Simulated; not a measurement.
The relaxed structure here is a generated cell of Zr3Si: the first start was made by placing the elements on the sites of a structure type, and the end was not matched to a known phase here, so it may be hypothetical.

One stationary structure of Zr3Si. Space group R3m (No. 160). These are r2SCAN (plane waves to 500 eV, PAW, scalar-relativistic) values and carry that method's errors.

```cif
data_Si3Zr9
_chemical_formula_sum 'Zr9 Si3'
_space_group_name_H-M_alt 'R3m :H'
_space_group_IT_number 160
_space_group_name_Hall 'R 3 -2"'
_cell_length_a 8.98160
_cell_length_b 8.98160
_cell_length_c 3.53250
_cell_angle_alpha 90.000
_cell_angle_beta 90.000
_cell_angle_gamma 120.000
loop_
_atom_site_label
_atom_site_type_symbol
_atom_site_symmetry_multiplicity
_atom_site_Wyckoff_symbol
_atom_site_fract_x
_atom_site_fract_y
_atom_site_fract_z
_atom_site_occupancy
Zr1 Zr 9 b 0.05917 0.52959 0.05464 1
Si1 Si 3 a 0.00000 0.00000 0.87597 1
```
(The calculation used a cell of 4 atoms; values per cell refer to that cell.)

```json
{
 "volume_per_atom": "20.57 Å³",
 "band_gap": "zero (metallic)",
 "Density of states at the Fermi level": "about 0.88 states/eV/atom (0.05 eV Fermi–Dirac broadening, 14×14×14 k-mesh)",
 "shortest_distances": "Si–Zr 2.74 Å; Zr–Zr 2.96 Å; Si–Si 3.53 Å",
 "k-mesh": "14×14×14"
}
```

Band energies at high-symmetry points (eV from the Fermi level; labels of this space group; no spin-orbit coupling), from −5 eV up to 1.6 eV:

| point | energies |
|---|---|
| Γ | -3.14 -2.40 -2.40 -1.62 -1.62 -1.07 0.67 0.67 1.45 |
| L | -4.17 -2.84 -2.56 -1.57 -1.40 -0.63 -0.52 -0.50 0.73 |
| T | -3.20 -2.98 -2.98 -1.49 -1.49 -0.39 -0.39 0.37 1.39 |
| P0 | -3.71 -2.94 -2.94 -1.43 -1.43 -0.94 -0.70 0.03 0.03 |
| P2 | -3.71 -2.94 -2.94 -1.43 -1.43 -0.94 -0.70 0.03 0.03 |
| F | -4.60 -3.52 -1.50 -1.21 -0.63 -0.37 0.11 0.40 1.45 |

No spin polarisation in the result.

It was reached from a disturbed copy of a Im-3m (No. 229) cell (AFLOW prototype A3B_cI8_229_b_a (as in H3S)), against which it lies -0.88 eV/atom.
